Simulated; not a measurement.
CdS: from a guess to a relaxed structure

The calculation used DFT PBE, scalar-relativistic, plane waves, PAW. Cutoff 420 eV, Gaussian smearing, Γ-centred meshes. Cell and atoms relax first on a coarse mesh, the cell is then made exact in the group found at 0.06 to 0.08 Å, and last on a converged mesh; the steps can't lower the symmetry of their start. No spin polarisation.

A trial structure of CdS was built thus: species swapped into a database cell of MnSe (P6_3mc, No. 186), with Cd on the Mn sites and S on the Se sites. Lengths were set from tabulated atomic sizes, so they are only a guess.

```
Cd S
1.0
     4.32438    0.00000    0.00000
    -2.16219    3.74502    0.00000
     0.00000    0.00000    7.05335
Cd S
2 2
Direct
  0.33333 0.66667 0.00000
  0.66667 0.33333 0.50000
  0.33333 0.66667 0.38500
  0.66667 0.33333 0.88500
```

The zero of energy is the elements' standard structures at the same level; no fitted shifts are applied.

Problem. Which structure results?

Solution. The symmetry stays P6_3mc (No. 186). The end has the wurtzite type. The volume per atom shrinks by 8.9 %, from 28.6 to 26.0 Å³. The shortest distance goes from 2.63 Å (Cd–S) to 2.56 Å (Cd–S). Conventional cell: a = 4.198 Å, c = 6.823 Å. Cd is surrounded by 4 S at 2.56–2.57 Å; around S lie 4 Cd at 2.56–2.57 Å.

```
Cd S
1.0
     4.19772    0.00000    0.00000
    -2.09886    3.63533    0.00000
     0.00000    0.00000    6.82294
Cd S
2 2
Direct
  0.33333 0.66667 0.00392
  0.66667 0.33333 0.50392
  0.33333 0.66667 0.38108
  0.66667 0.33333 0.88108
```

Problem. Give its energy and gap.

Solution. The formation energy is −0.659 eV/atom and the gap on the 6×6×4 mesh of the 4-atom cell is 1.11 eV.

It lies below the elements, which doesn't yet make it stable against other compounds or structures.

The last run used Gaussian smearing of 0.02 eV. Kohn–Sham gaps at this level usually fall short of measured ones. The reference form of S is held partly by dispersion forces, which this level lacks. A later test with randomly moved atoms came back to the same energy, though modes that don't fit the test's cell weren't probed.

Of two of the runs behind this (PBE cell relaxation; inputs of 4 atoms), the shorter needed 4 s of wall time and the longer 6.7 s, on one thread of AMD EPYC 9R45 (Zen 5). Launch command: `dft run input.yaml --threads 1 --pin off --max-ram 2560MiB --backend cpu --events-out ev --progress --plain --runs-dir out`. The hosts were shared, so the times are rough. The program was a development build.
